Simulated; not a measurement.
Input:

Input:
```yaml
crystal:
  lattice:
    - [-2.6386343536, 4.1483107882, 3.0731403017]
    - [2.6386343536, -4.1483107882, 3.0731403017]
    - [2.6386343536, 4.1483107882, -3.0731403017]
  atoms:
    - { symbol: Zr, position: [0.25, 0.25, 0.0] }
    - { symbol: Zr, position: [0.75, 0.75, 0.0] }
    - { symbol: Zr, position: [0.3238707364, 0.0686600876, 0.3925308239] }
    - { symbol: Zr, position: [0.6761292636, 0.9313399124, 0.6074691761] }
    - { symbol: Zr, position: [0.1761292636, 0.5686600876, 0.7447893512] }
    - { symbol: Zr, position: [0.8238707364, 0.4313399124, 0.2552106488] }
kpoints:
  mp_grid: { grid: [10, 10, 10] }
basis: { xc_grid: 2 }
hamiltonian:
  xc: pbesol
  pseudopotentials: { kind: paw }
scf:
  occupations: { method: gaussian, width: 0.1 }
relax:
  f_tol: 0.002
  max_steps: 60
  cell: { stress_tol: 0.008 }
output: { eigenvalues: true }
```

Output (shortened):

```
Pseudopotential: Zr, paw, valence charge 12
Functional definition: PBEsol
Crystal: 6 atoms, lattice volume = 134.553 Å³
Basis set: ecut = 420 eV, 2671 PW (Γ), exchange–correlation on 80×80×80 points (8 copies of the dense FFT grid, shifted against one another)
Bands: 44, of which v1, the nominal top of the filled ones, is band 36 counted from 1 (35 counted from 0)
Symmetry: 8 space group operations
Space group: Ibam (ITA 72), of the structure as read, at distance tolerance 5.1e-5 Å
k-points: 171 of 1000
SCF 1 converged in 6 iterations: F = -24771.762216 eV  dr2 = 2.51e-8
relax step   1: F+E_penalty+E_count = -24771.76221642 eV  Δ(F+E_penalty+E_count) = +0.000e0 eV  max|allowed force component| = 1.235e-2 eV/Å  Δτ_max = 0.0000 Å  P = +0.003 GPa  Ω = 134.553 Å³  (6 SCF iters, dr2 threshold 1.00e-7 eV, accepted)
Crystal: 6 atoms, lattice volume = 134.564 Å³
SCF 2 converged in 6 iterations: F = -24771.762412 eV  dr2 = 1.48e-10
relax step   2: F+E_penalty+E_count = -24771.76241247 eV  Δ(F+E_penalty+E_count) = -1.960e-4 eV  max|allowed force component| = 1.139e-2 eV/Å  Δτ_max = 0.0067 Å  P = -0.023 GPa  Ω = 134.564 Å³  energy of the carried Pulay correction = -1.102e-6 eV  (6 SCF …
Crystal: 6 atoms, lattice volume = 134.533 Å³
SCF 3 converged in 5 iterations: F = -24771.762721 eV  dr2 = 1.06e-8
relax step   3: F+E_penalty+E_count = -24771.76272132 eV  Δ(F+E_penalty+E_count) = -3.088e-4 eV  max|allowed force component| = 8.799e-3 eV/Å  Δτ_max = 0.0075 Å  P = -0.036 GPa  Ω = 134.533 Å³  energy of the carried Pulay correction = +1.893e-6 eV  (5 SCF …
Crystal: 6 atoms, lattice volume = 134.497 Å³
Basis set: ecut = 420 eV, 2663 PW (Γ), exchange–correlation on 80×80×80 points (8 copies of the dense FFT grid, shifted against one another)
SCF 4 converged in 5 iterations: F = -24771.763192 eV  dr2 = 6.34e-9
relax step   4: F+E_penalty+E_count = -24771.76319191 eV  Δ(F+E_penalty+E_count) = -4.706e-4 eV  max|allowed force component| = 9.616e-3 eV/Å  Δτ_max = 0.0071 Å  P = -0.044 GPa  Ω = 134.497 Å³  energy of the carried Pulay correction = +5.441e-6 eV  (5 SCF …
Crystal: 6 atoms, lattice volume = 134.287 Å³
Basis set: ecut = 420 eV, 2651 PW (Γ), exchange–correlation on 80×80×80 points (8 copies of the dense FFT grid, shifted against one another)
the search or the solves at the SCF's close seem to have found levels that the self-consistency loop had missed (the run counts 2) …
SCF 5 converged in 6 iterations: F = -24771.767439 eV  dr2 = 9.05e-9
relax step   5: F+E_penalty+E_count = -24771.76743911 eV  Δ(F+E_penalty+E_count) = -4.247e-3 eV  max|allowed force component| = 1.156e-2 eV/Å  Δτ_max = 0.0278 Å  P = -0.043 GPa  Ω = 134.287 Å³  energy of the carried Pulay correction = +2.591e-5 eV  (6 SCF …
Crystal: 6 atoms, lattice volume = 133.791 Å³
Basis set: ecut = 420 eV, 2633 PW (Γ), exchange–correlation on 80×80×80 points (8 copies of the dense FFT grid, shifted against one another)
SCF 6 converged in 6 iterations: F = -24771.782892 eV  dr2 = 2.75e-8
relax step   6: F+E_penalty+E_count = -24771.78289227 eV  Δ(F+E_penalty+E_count) = -1.545e-2 eV  max|allowed force component| = 5.961e-2 eV/Å  Δτ_max = 0.0490 Å  P = +0.056 GPa  Ω = 133.791 Å³  energy of the carried Pulay correction = +7.446e-5 eV  (6 SCF …
Crystal: 6 atoms, lattice volume = 133.779 Å³
Basis set: ecut = 420 eV, 2645 PW (Γ), exchange–correlation on 80×80×80 points (8 copies of the dense FFT grid, shifted against one another)
SCF 7 converged in 6 iterations: F = -24771.804935 eV  dr2 = 4.32e-8
relax step   7: F+E_penalty+E_count = -24771.80493484 eV  Δ(F+E_penalty+E_count) = -2.204e-2 eV  max|allowed force component| = 1.472e-1 eV/Å  Δτ_max = 0.0774 Å  P = -0.154 GPa  Ω = 133.779 Å³  energy of the carried Pulay correction = +7.564e-5 eV  (6 SCF …
Crystal: 6 atoms, lattice volume = 132.429 Å³
Basis set: ecut = 420 eV, 2617 PW (Γ), exchange–correlation on 80×80×80 points (8 copies of the dense FFT grid, shifted against one another)
SCF 8 converged in 6 iterations: F = -24771.875015 eV  dr2 = 3.65e-7
relax step   8: F+E_penalty+E_count = -24771.87501452 eV  Δ(F+E_penalty+E_count) = -7.008e-2 eV  max|allowed force component| = 7.051e-2 eV/Å  Δτ_max = 0.2000 Å  P = +0.629 GPa  Ω = 132.429 Å³  energy of the carried Pulay correction = +2.087e-4 eV  (6 SCF …
Crystal: 6 atoms, lattice volume = 134.022 Å³
Basis set: ecut = 420 eV, 2653 PW (Γ), exchange–correlation on 80×80×80 points (8 copies of the dense FFT grid, shifted against one another)
SCF 9 converged in 5 iterations: F = -24771.881723 eV  dr2 = 2.50e-7
relax step   9: F+E_penalty+E_count = -24771.88172344 eV  Δ(F+E_penalty+E_count) = -6.709e-3 eV  max|allowed force component| = 6.565e-3 eV/Å  Δτ_max = 0.0162 Å  P = -0.607 GPa  Ω = 134.022 Å³  energy of the carried Pulay correction = +5.186e-5 eV  (5 SCF …
Crystal: 6 atoms, lattice volume = 133.235 Å³
Basis set: ecut = 420 eV, 2637 PW (Γ), exchange–correlation on 80×80×80 points (8 copies of the dense FFT grid, shifted against one another)
the search or the solves at the SCF's close seem to have found levels that the self-consistency loop had missed (the run counts 1) …
SCF 10 converged in 4 iterations: F = -24771.883937 eV  dr2 = 3.09e-7
relax step  10: F+E_penalty+E_count = -24771.88393678 eV  Δ(F+E_penalty+E_count) = -2.213e-3 eV  max|allowed force component| = 4.799e-3 eV/Å  Δτ_max = 0.0057 Å  P = -0.013 GPa  Ω = 133.235 Å³  energy of the carried Pulay correction = +1.291e-4 eV  (4 SCF …
Crystal: 6 atoms, lattice volume = 133.218 Å³
SCF 11 converged in 6 iterations: F = -24771.883950 eV  dr2 = 4.63e-11
relax step  11: F+E_penalty+E_count = -24771.88394971 eV  Δ(F+E_penalty+E_count) = -1.293e-5 eV  max|allowed force component| = 6.255e-4 eV/Å  Δτ_max = 0.0016 Å  P = +0.000 GPa  Ω = 133.218 Å³  energy of the carried Pulay correction = +1.308e-4 eV  (6 SCF …
Crystal: 6 atoms, lattice volume = 133.218 Å³
SCF 12 converged in 7 iterations: F = -24771.884062 eV  dr2 = 3.86e-13
relax step  12: F+E_penalty+E_count = -24771.88406233 eV  Δ(F+E_penalty+E_count) = -1.126e-4 eV  max|allowed force component| = 6.253e-4 eV/Å  Δτ_max = 0.0000 Å  P = +0.000 GPa  Ω = 133.218 Å³  stress off target by 1.30e-2 GPa  SCF on the basis re-selected at …
Crystal: 6 atoms, lattice volume = 133.218 Å³
SCF 13 converged in 4 iterations: F = -24771.884064 eV  dr2 = 2.29e-10
relax step  13: F+E_penalty+E_count = -24771.88406431 eV  Δ(F+E_penalty+E_count) = -1.982e-6 eV  max|allowed force component| = 2.486e-4 eV/Å  Δτ_max = 0.0004 Å  P =  0.000 GPa  Ω = 133.218 Å³  energy of the carried Pulay correction = -3.776e-9 eV  (4 SCF …
Crystal: 6 atoms, lattice volume = 133.218 Å³
SCF 14 converged in 4 iterations: F = -24771.884065 eV  dr2 = 6.94e-13
relax step  14: F+E_penalty+E_count = -24771.88406471 eV  Δ(F+E_penalty+E_count) = -3.998e-7 eV  max|allowed force component| = 2.497e-4 eV/Å  Δτ_max = 0.0000 Å  P =  0.000 GPa  Ω = 133.218 Å³  stress off target by 9.24e-4 GPa  SCF on the basis re-selected at …
SCF converged after 4 iterations
Stability not checked: this state was not tested for a lower state beside it, because too few of the mixer's solves of this state at the end of the SCF gave a …
Free energy (F): -24771.884065 eV
Harris-Foulkes:  -24771.884065 eV  (|F-HF|=3.64e-12)
Internal energy: -24771.854689 eV  (E = F + TS)
E sigma→0 (E₀):  -24771.869377 eV
Entropy (-TS):   -0.029375 eV (-4.896 meV/atom)
Fermi energy:    14.515430 eV
--- Per-component energies (eV) ---
  E_band       = -531.059049
  E_kinetic    = 2002.451559
  E_local      = -3655.553682  (includes V_loc(G=0)·N_el)
  E_nonlocal   = 494.646103
  E_hartree    = 1131.208599
  E_xc         = -963.621681
  E_vxc        = -1143.276714  (∫ρ·V_xc dr)
  E_paw        = -17402.125703  (= ΣΔE_a)
  E_vpaw       = -491.743639  (= ΣTr[D̂ρ^β])
  E_aug_tail   = 0.000140  (compensation charges beyond the density's cutoff)
  E_ewald      = -6379.854349
  E_core_change = 0.994323  (= ΣΔE_core)
  E_smearing   = -0.029375  (= −TS)
  E_closure    = 0.000000  (closes the sum)
  Σ components = -24771.884065   (vs F -24771.884065, Δ=0.00e0)
--- Forces (eV/Å), atoms counted from 1 ---
  atom   1  Zr     0.00000000     0.00000000     0.00000000
  atom   2  Zr     0.00000000     0.00000000     0.00000000
  atom   3  Zr    -0.00003412    -0.00024974     0.00000000
  atom   4  Zr     0.00003412     0.00024974     0.00000000
  atom   5  Zr    -0.00003412     0.00024974     0.00000000
  atom   6  Zr     0.00003412    -0.00024974     0.00000000
  max |Σ_I F_I| component: 1.30e-18 eV/Å
--- Stress (GPa, compression-positive) ---
        0.000924       0.000000       0.000000
        0.000000      -0.000619       0.000000
        0.000000       0.000000      -0.000339
  P = ⅓ Tr σ =  0.0000 GPa ( 0.000 kbar)
--- Band table (eV; the first three rows and the last of 171) ---
  k-point 0: bands = ["-34.1516", "-34.0590", "-33.8834", "-33.7613", "-33.6800", "-33.6623", "-12.5864", "-12.4880", "-12.3781", "-12.3773", "-12.3615", "-12.3447", "-12.3446", "-12.1624", "-12.1538", "-11.9217", "-11.9150", "-11.8521", "-11.6444", …
  k-point 1: bands = ["-34.1491", "-34.0590", "-33.8807", "-33.7613", "-33.6800", "-33.6678", "-12.6187", "-12.4777", "-12.4725", "-12.4537", "-12.3009", "-12.2461", "-12.2344", "-12.2342", "-12.0831", "-11.9463", "-11.9240", "-11.8458", "-11.6567", …
  k-point 2: bands = ["-34.1427", "-34.0590", "-33.8723", "-33.7613", "-33.6836", "-33.6801", "-12.6557", "-12.5689", "-12.4897", "-12.4563", "-12.2910", "-12.1953", "-12.1399", "-12.1077", "-12.0248", "-12.0106", "-11.9469", "-11.8288", "-11.6736", …
  k-point 170: bands = ["-34.1270", "-34.0592", "-33.8412", "-33.8296", "-33.7442", "-33.5979", "-12.7085", "-12.4309", "-12.3447", "-12.2908", "-12.2830", "-12.2821", "-12.1758", "-12.1599", "-12.1599", "-12.0547", "-11.9719", "-11.7771", "-11.6635", …
--- Relaxed structure (12 steps of the walk, 12 accepted, 2 SCFs on fresh bases) ---
  F+E_penalty+E_count = -24771.88406471 eV   max|allowed force component| = 2.497e-4 eV/Å   (the final SCF, on the basis selected at the relaxed cell)
  cell:  # Å, volume = 133.2181 Å³
    - [-2.485762924185377, 4.3064638743142245, 3.1111620304811773]
    - [2.485762924185377, -4.3064638743142245, 3.1111620304811773]
    - [2.485762924185377, 4.3064638743142245, -3.1111620304811773]
  atoms:
    - { symbol: Zr, position: [0.25, 0.25, 6.770980957215154e-19] }
    - { symbol: Zr, position: [0.75, 0.75, 6.770980957215154e-19] }
    - { symbol: Zr, position: [0.3333230977866104, 4.764677260247356e-6, 0.33332786246387064] }
    - { symbol: Zr, position: [0.6666769022133896, 0.9999952353227399, 0.6666721375361296] }
    - { symbol: Zr, position: [0.16667690221338968, 0.5000047646772602, 0.6666816668906499] }
    - { symbol: Zr, position: [0.8333230977866104, 0.49999523532273976, 0.3333183331093502] }
```

Cost: roughly 10 core-minutes on shared cores.

Space group of the relaxed structure: P6/mmm, within a small tolerance (omega zirconium). This is a known high-pressure phase of the composition, computed here at zero pressure and temperature. The PBEsol relaxation began from a distorted structure of lower symmetry (Ibam) and rose to the hexagonal one; whether distortions that break the Ibam symmetry lower the energy is not shown. The run is not spin-polarised. Point labels and valley counts follow the cell and symmetry of the run, lower than the named group. Scalar-relativistic: spin–orbit coupling is off unless named, which matters more the heavier the elements.

Potentials: the later of the program's two PAW sets.

The program is a plane-wave DFT code.
